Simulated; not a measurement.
One crystal and one scan (scan of one atom of the cell) at two levels, PBE (plane waves to 420 eV, PAW, scalar-relativistic) and r2SCAN (plane waves to 500 eV, PAW, scalar-relativistic), each from its own relaxed cell and on its own mesh.

The crystal is FeCo (CsCl type); one Co atom of a 2-atom cell moves by s towards the nearest neighbour, with its periodic images.

Energies are smeared free energies. FeCo was relaxed with its symmetry unable to fall. Relaxed FeCo ends ferromagnetic. The PAW data are the program's earlier set. The magnetic order is the one the run started from; other orders were not tried. (PBE) Relaxed FeCo ends ferromagnetic. (r2SCAN) On this mesh the relaxed cell isn't quite at rest: it carries a pressure of 0.1 GPa (compression positive) at the zero of the scan. (r2SCAN) Relaxed FeCo ends ferromagnetic. With partly filled bands, energies and forces of such displacements shift with the k mesh and the smearing. Both scans cover s from -0.490 to 0.490 Å.

```
quantity                                                          run 1  run 2
----------------------------------------------------------------  -----  -----
Lattice constant a (Å)                                            2.845  2.839
Magnetic moment of the relaxed cell (μB/cell)                      4.54   4.83
Energy at s = 0.490 Å (meV/cell)                                   1035   1195
Force along the line at s = -0.490 Å (eV/Å)                       5.448  5.969
Force constant k = d²E/ds² at s = 0 (finite differences) (eV/Å²)   6.30   8.27
Zone-centre optical wavenumber from k (cm⁻¹)                        244    280
```

Q: Which run is which level?

A: Run 1 is PBE, run 2 is r2SCAN. PBE gives the higher value for: lattice constant a. PBE gives the lower value for: magnetic moment of the relaxed cell; energy at s = 0.490 Å; force along the line at s = -0.490 Å; force constant k = d²E/ds² at s = 0; zone-centre optical wavenumber from k. Both give the same symmetry of the curve: even: the same for both signs.

(A displaced cell: forces are minus the slopes of the energy, force constants its curvatures, and phonons follow from these.)
